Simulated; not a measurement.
**Two-dimensional SrO, first-principles data**

SrO:
```yaml
crystal:
  lattice:
    - [4.14812, 0.00000, 0.00000]
    - [-2.07406, 3.59237, 0.00000]
    - [0.00000, 0.00000, 31.00000]
  atoms:
    - { symbol: Sr, position: [0.33333, 0.66667, 0.45839] }
    - { symbol: O, position: [0.66667, 0.33333, 0.46238] }
    - { symbol: O, position: [0.33333, 0.66667, 0.53762] }
    - { symbol: Sr, position: [0.66667, 0.33333, 0.54161] }
```
The layer is periodic in x and y and isolated along z.

Method: DFT-r²SCAN+D4 with PAW potentials. Lattice and atoms are relaxed at this level; other levels are named.

### Structure

```
Item                                         Value
-------------------------------------  -----------
In-plane lattice                       a = 4.148 Å
Distance between the outermost nuclei       2.58 Å
```

### Electronic structure

```
Item                                                                               Value
--------------------------------------------------------------------  ------------------
Band gap                                                              2.44 eV (indirect)
Valence-band maximum                                                                at K
Conduction-band minimum                                                             at Γ
Ionisation potential (Kohn–Sham)                                                 3.42 eV
Electron affinity (Kohn–Sham)                                                    0.98 eV
Electron effective mass, in the valley at Γ                                      0.74 mₑ
Hole effective mass, in the valley at K                                           1.8 mₑ
Electron effective mass with spin–orbit coupling, in the valley at Γ             0.74 mₑ
Hole effective mass with spin–orbit coupling, in the valley at K                  1.8 mₑ
Gap with spin–orbit coupling                                                     2.43 eV
HSE06 gap on the r²SCAN+D4 cell                                                  3.07 eV
HSE06 ionisation potential                                                       4.06 eV
```

Space group P-3m1. The layer was typed in or built on a layer type; whether it exists free-standing was not checked. The cell was relaxed with r²SCAN+D4 under the symmetry of its start; whether a distortion lowers the energy is not shown. Spin–orbit coupling is left out wherever it is not named.

Potentials: the later of the program's two PAW sets.
